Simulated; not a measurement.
The relaxed structure here is a generated cell of Co: the first start was made by placing the elements on the sites of a structure type, and the end was not matched to a known phase here, so it may be hypothetical. Known forms of Co include space group No. 194.

One stationary structure of Co. Space group Fd-3m (No. 227), diamond type. Level of theory: r2SCAN (plane waves to 500 eV, PAW, scalar-relativistic).

```cif
data_Co8
_chemical_formula_sum 'Co8'
_space_group_name_H-M_alt 'Fd-3m :1'
_space_group_IT_number 227
_space_group_name_Hall 'F 4d 2 3 -1d'
_cell_length_a 5.03331
_cell_length_b 5.03331
_cell_length_c 5.03331
_cell_angle_alpha 90.000
_cell_angle_beta 90.000
_cell_angle_gamma 90.000
loop_
_atom_site_label
_atom_site_type_symbol
_atom_site_symmetry_multiplicity
_atom_site_Wyckoff_symbol
_atom_site_fract_x
_atom_site_fract_y
_atom_site_fract_z
_atom_site_occupancy
Co1 Co 8 a 0.00000 0.00000 0.00000 1
```
(The calculation used a cell of 2 atoms; values per cell refer to that cell.)

- Volume per atom = 15.94 Å³
- Band gap = no gap (metallic)
- Density of states at the Fermi level = about 0.84 states/eV/atom (0.05 eV Fermi–Dirac broadening, 16×16×16 k-mesh)
- Magnetic moment = net 1.83 μB/atom, ferromagnetic
- Shortest distances = Co–Co 2.18 Å
- k-mesh = 16×16×16

Spin state reached: ferromagnetic (net 1.83 μB/atom), from parallel starting moments; other spin orders were not run from this start. r2SCAN tends to overstate moments in metals.

The run could not lose the symmetry of its start, so the end can be a saddle point.

All atoms sit on sites fixed by symmetry, so only the cell could relax.
